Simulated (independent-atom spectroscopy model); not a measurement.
## X-ray reflectivity of Sc / GaAs

Calculated: specular X-ray reflectivity by Parratt recursion with Névot-Croce roughness and Henke factors; no beam divergence or background; θ is the grazing angle of incidence, not 2θ. Photon energy 8047.8 eV; layers from the top.

```
layer  density (g/cm³)  thickness (nm)  roughness of its top (nm)
   Sc             2.88            21.3                       0.78
 GaAs             5.32       substrate                       0.64
```

| θ (°) | log₁₀ R |
| --- | --- |
| 0.1 | -0.03 |
| 0.15 | -0.05 |
| 0.2 | -0.09 |
| 0.25 | -0.28 |
| 0.3 | -0.40 |
| 0.35 | -1.29 |
| 0.4 | -2.84 |
| 0.45 | -1.83 |
| 0.5 | -2.07 |
| 0.55 | -3.19 |
| 0.6 | -2.97 |
| 0.65 | -2.62 |
| 0.7 | -2.93 |
| 0.75 | -4.26 |
| 0.8 | -3.53 |
| 0.85 | -3.25 |
| 0.9 | -3.57 |
| 0.95 | -4.99 |
| 1 | -4.11 |
| 1.05 | -3.81 |
| 1.1 | -4.11 |
| 1.15 | -5.51 |
| 1.2 | -4.68 |
| 1.25 | -4.33 |
| 1.3 | -4.60 |
| 1.35 | -5.87 |
| 1.4 | -5.27 |
| 1.45 | -4.85 |
| 1.5 | -5.07 |
| 1.55 | -6.15 |
| 1.6 | -5.88 |
| 1.65 | -5.37 |
| 1.7 | -5.54 |
| 1.75 | -6.44 |
| 1.8 | -6.50 |
| 1.85 | -5.91 |
| 1.9 | -6.02 |
| 1.95 | -6.76 |
| 2 | -7.12 |
| 2.05 | -6.46 |

The reflectivity stays below one half from 0.3° on. Away from its ends the grid shows 9 minima deeper than 0.02 in log₁₀ R, and log₁₀ R is -6.5 at 2.05°.
